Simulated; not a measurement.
AlIn5N6: balancing the decomposition

Computed with DFT PBE, scalar-relativistic, plane waves, PAW. Settings: cutoff 420 eV, Γ-centred meshes spaced at most about 0.3 Å⁻¹ (2π included), Gaussian smearing. No spin polarisation.

The zero of energy is the elements' standard structures at the same level (N₂ as a molecule); no fitted shifts are applied.

All energies are static (0 K, no zero-point motion).

A trial structure of AlIn5N6 (reached from: Al and In ordered on rock salt sites; relaxed: space group P-3m1 (No. 164), a = 3.254 Å, c = 16.044 Å) has a formation energy of 0.162 eV/atom. At its composition the lowest mixture among the elements and 5 reference phases computed alike (others may be missing) consists of these:

```json
{"phase": "In (solid)", "source": "element", "ΔE_f (eV/atom)": "-0.002"}
{"phase": "N2 (gas)", "source": "element", "ΔE_f (eV/atom)": "0.000"}
{"phase": "AlN (P6_3mc)", "source": "COD", "ΔE_f (eV/atom)": "-1.368"}
```

The lowest database cell of In (-0.002) lies slightly below the reference, hence the non-zero entry.

Task: Write the balanced decomposition and find its energy per atom, per formula unit and per mole of formula units.

Result: Balancing Al, In and N gives 2 AlIn5N6 → 10 In + 5 N2 + 2 AlN. The left side holds 24 atoms, and the products take 10/24 (In), 10/24 (N2) and 4/24 (AlN) of them. The mixture therefore lies at 10/24 × (-0.002) + 10/24 × (0.000) + 4/24 × (-1.368) = -0.229 eV/atom. The reaction energy is -0.229 − (0.162) = -0.391 eV/atom. Times 12 atoms that is -4.692 eV per AlIn5N6, and times 96.485 it is -453 kJ per mole of AlIn5N6. Decomposition is downhill, so the trial structure is unstable against this mixture. Entropy of the gas would favour the products further at finite temperature.
